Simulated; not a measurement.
RbGdSe$_{2}$ in space group R-3m (No. 166; Rb on 3a, Gd on 3b, Se on 6c) at seven volumes, r²SCAN (plane waves, PAW), shape and atoms relaxed at each. One row is withheld.

```tsv
V (Å³/atom)	P (GPa)	gap on the k-mesh (eV)
28.551	4.47	1.81
29.492	2.72	1.90
30.434	1.25	1.98
31.375	0.00	2.05
32.316	?	?
33.257	-1.94	2.17
34.199	-2.69	2.22
```

Q: Fit the shown pressures and predict the withheld one.

A: P = (3/2)B₀(x^(7/2) − x^(5/2))[1 + (3/4)(B′ − 4)(x − 1)] with x = (V₀/V)^(2/3). Least squares on the six rows gives V₀ = 31.377 Å³/atom, B₀ = 38.1 GPa, B′ = 4.61. At V = 32.316, x = 0.9805 and P = -1.05 GPa. The run itself gave -1.05 GPa.

Q: Do the same for the gap.

A: A parabola in y = ln(V/V₀) gives E_g = 2.05 + (2.2)y + (-3)y² eV; at y = 0.0295 that is 2.11 eV. The run gave 2.12 eV.

The workflow started from a Materials Project entry (that database holds measured and hypothetical structures alike); the Crystallography Open Database files this formula in space group No. 166, but the cells were not matched. Whether it is the stable phase at ambient conditions was not checked. Symmetry was held in the r²SCAN relaxation; whether a distortion lowers the energy is not shown. Spin order at all volumes: ferromagnetic, which isn't the lowest order found. Of 4 collinear orders compared on coarse meshes, two antiferromagnetic ones came out slightly lower in energy (by less than 0.001 eV/atom), with gaps of 2.37 eV against 2.10 eV for the ferromagnet, so the gaps above hold for the ferromagnetic state only. The 4f shell is in the valence, and the state reached may lie above the lowest one. Other orbital occupations within this spin state were not tried. No Hubbard U is applied. Spin–orbit coupling is left out wherever it is not named.

Potentials: the later of the program's two PAW sets.
